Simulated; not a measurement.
CeCu$_{2}$SiGe:
```cif
data_CeCu2GeSi
_chemical_formula_sum 'Ce1 Si1 Cu2 Ge1'
_space_group_name_H-M_alt 'P 1'
_space_group_IT_number 1
_cell_length_a 5.73464
_cell_length_b 5.73464
_cell_length_c 5.73464
_cell_angle_alpha 138.067
_cell_angle_beta 138.067
_cell_angle_gamma 60.801
loop_
_space_group_symop_operation_xyz
  'x, y, z'
loop_
_atom_site_label
_atom_site_type_symbol
_atom_site_fract_x
_atom_site_fract_y
_atom_site_fract_z
_atom_site_occupancy
Ce1 Ce 0.00154 0.00154 0.00000 1
Si1 Si 0.62546 0.62546 0.00000 1
Cu1 Cu 0.74580 0.24580 0.50000 1
Cu2 Cu 0.24580 0.74580 0.50000 1
Ge1 Ge 0.38140 0.38140 0.00000 1
```

Relaxed with r²SCAN.

Tabulate the valence density and the electron localisation function along the shortest Si–Cu contact (2.37 Å), r²SCAN in a plane-wave PAW code.



| distance from Si (Å) | density (e/Å³) | ELF |
|---|---|---|
| 0.24 | 0.09 | 0.32 |
| 0.36 | 0.16 | 0.25 |
| 0.47 | 0.26 | 0.33 |
| 0.59 | 0.35 | 0.49 |
| 0.71 | 0.42 | 0.65 |
| 0.83 | 0.45 | 0.74 |
| 0.95 | 0.44 | 0.74 |
| 1.07 | 0.42 | 0.67 |
| 1.19 | 0.42 | 0.50 |
| 1.30 | 0.45 | 0.31 |
| 1.42 | 0.55 | 0.21 |
| 1.54 | 0.91 | 0.18 |
| 1.66 | 1.86 | 0.20 |
| 1.78 | 4.20 | 0.25 |
| 1.90 | 9.79 | 0.39 |
| 2.02 | 21.53 | 0.60 |
| 2.14 | 40.55 | 0.81 |

The density is the valence pseudo-density with augmentation charge, so density and ELF within about 1 Å of a nucleus are not all-electron values.

Space group I4mm. The first step of the workflow began from a Materials Project structure, measured or hypothetical; the Crystallography Open Database copy checked does not list it. Its standing as an ambient phase is unchecked. The r²SCAN relaxation kept the symmetry of its start; whether a distortion lowers the energy is not shown. No spin polarisation was allowed. The 4f shell is in the valence. No Hubbard U is applied. Scalar-relativistic: spin–orbit coupling is off unless named, which matters more the heavier the elements.

Potentials: the later of the program's two PAW sets.
